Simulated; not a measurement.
A starting guess for B$_{4}$Ru:

```
CELL_PARAMETERS angstrom
      4.75711     0.00000     0.00000
      0.00000     5.53868     0.00000
      0.00000     0.00000     3.16165
ATOMIC_POSITIONS crystal
  Ru 0.50000 0.00000 0.00000
  Ru 0.00000 0.50000 0.50000
  B  0.16255 0.87291 0.50000
  B  0.83745 0.12709 0.50000
  B  0.66255 0.62709 0.00000
  B  0.33745 0.37291 0.00000
  B  0.75203 0.81265 0.50000
  B  0.24797 0.18735 0.50000
  B  0.25203 0.68735 0.00000
  B  0.74797 0.31265 0.00000
```

**Question.** What pressure and largest force component does r²SCAN (plane waves, PAW) find here?

**Answer.** -4.5 GPa and 0.75 eV/Å.

**Question.** Cell and atoms are relaxed under the start's symmetry. What changes?

**Answer.** The volume shrinks by 1.4 % and the energy changes by -15 meV/atom; space group Pnnm. Structure at the end of this first relaxation, on a coarse k-mesh:
```
CELL_PARAMETERS angstrom
      4.74513     0.00000     0.00000
      0.00000     5.51846     0.00000
      0.00000     0.00000     3.13559
ATOMIC_POSITIONS crystal
  Ru 0.50000 0.00000 0.00000
  Ru 0.00000 0.50000 0.50000
  B  0.16059 0.87674 0.50000
  B  0.83941 0.12326 0.50000
  B  0.66059 0.62326 0.00000
  B  0.33941 0.37674 0.00000
  B  0.75999 0.82025 0.50000
  B  0.24001 0.17975 0.50000
  B  0.25999 0.67975 0.00000
  B  0.74001 0.32025 0.00000
```

The start of the workflow was typed in or built on a structure type; neither database checked (COD, Materials Project) lists it. Whether it is the stable phase at ambient conditions was not checked. The r²SCAN relaxation kept the symmetry of its start; whether a distortion lowers the energy is not shown. The run is not spin-polarised.

Potentials: the earlier of the program's two PAW sets. The files were generated under PBE; for other functionals the program regenerates the frozen cores, and for LDA and PBEsol the local potential too.
